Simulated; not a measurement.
A: WC (WC type, space group P-6m2), a = b = 2.8985 Å, c = 2.8277 Å, α = β = 90.00°, γ = 120.00°
B: CoGe2 (space group Cmce), a = 10.7569 Å, b = 5.5919 Å, c = 5.5901 Å, α = β = γ = 90.00°
C: ScCuS₂ (space group P3m1), a = b = 3.699 Å, c = 5.909 Å, α = β = 90.00°, γ = 120.00°
D: MgTe (wurtzite), a = 4.5603 Å, b = 4.5603 Å, c = 7.4135 Å, α = 90.00°, β = 90.00°, γ = 120.00°

Scan: energy against volume (even scaling of the relaxed cell, symmetry kept). One method and one kind of scan serve all of them; meshes and ranges differ. All were relaxed with their symmetry unable to fall. At this level CoGe2 is a metal. CoGe2 is run without spin polarisation. ScCuS2 is run without spin polarisation. Spin-orbit coupling is left out. This structure of CoGe2 comes from the Materials Project and wasn't matched to a measured cell, so whether it has been observed is unchecked. WC is run without spin polarisation.

Problem. Put the candidates in order of bulk modulus at fixed cell shape (fitted), lowest first, for PBEsol (plane waves to 420 eV, PAW, scalar-relativistic).

Solution. D (36.1 GPa), C (96.6 GPa), B (146 GPa), A (410 GPa)

(Under strain, the slope of the energy per volume gives the stress and its curvature an elastic modulus.)
